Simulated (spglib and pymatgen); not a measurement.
## TlBr: a form to analyse

TlBr has the cubic space group Pm-3m (No. 221), the CsCl type structure, Pearson symbol cP2. Cell: a = 4.000 Å, b = 4.000 Å, c = 4.000 Å, α = 90.00°, β = 90.00°, γ = 90.00°. Tl on 1a is surrounded by 8 Br at 3.464 Å (cubic). Br on 1b is surrounded by 8 Tl at 3.464 Å (cubic). (Neighbours: up to the widest gap in distance over summed covalent radii, below 1.35, at either atom; cation-cation contacts left out.)

Question: Compute the powder pattern for Ag Kα radiation (λ = 0.560885 Å).

Answer: Simulated powder pattern, Ag Kα, λ = 0.560885 Å (kinematic, ideal powder, no thermal factors, no anomalous dispersion; the 30 strongest lines at most, above 1 %, up to 2θ = 30°):

```json
[
 {"2θ (°)": "8.04", "d (Å)": "4.000", "I/Imax (%)": "19", "hkl": "(100)"},
 {"2θ (°)": "11.38", "d (Å)": "2.828", "I/Imax (%)": "100", "hkl": "(110)"},
 {"2θ (°)": "13.95", "d (Å)": "2.309", "I/Imax (%)": "7.3", "hkl": "(111)"},
 {"2θ (°)": "16.12", "d (Å)": "2.000", "I/Imax (%)": "20", "hkl": "(200)"},
 {"2θ (°)": "18.04", "d (Å)": "1.789", "I/Imax (%)": "11", "hkl": "(210)"},
 {"2θ (°)": "19.78", "d (Å)": "1.633", "I/Imax (%)": "46", "hkl": "(211)"},
 {"2θ (°)": "22.88", "d (Å)": "1.414", "I/Imax (%)": "15", "hkl": "(220)"},
 {"2θ (°)": "24.28", "d (Å)": "1.333", "I/Imax (%)": "6.2", "hkl": "(221)+(300)"},
 {"2θ (°)": "25.62", "d (Å)": "1.265", "I/Imax (%)": "22", "hkl": "(310)"},
 {"2θ (°)": "26.89", "d (Å)": "1.206", "I/Imax (%)": "3.7", "hkl": "(311)"},
 {"2θ (°)": "28.11", "d (Å)": "1.155", "I/Imax (%)": "5.4", "hkl": "(222)"},
 {"2θ (°)": "29.29", "d (Å)": "1.109", "I/Imax (%)": "2.8", "hkl": "(320)"}
]
```

The structure is the DFT-relaxed one (GGA, GGA+U or r2SCAN) of Materials Project entry mp-22875. (spglib and pymatgen; tolerance 0.01 Å.)
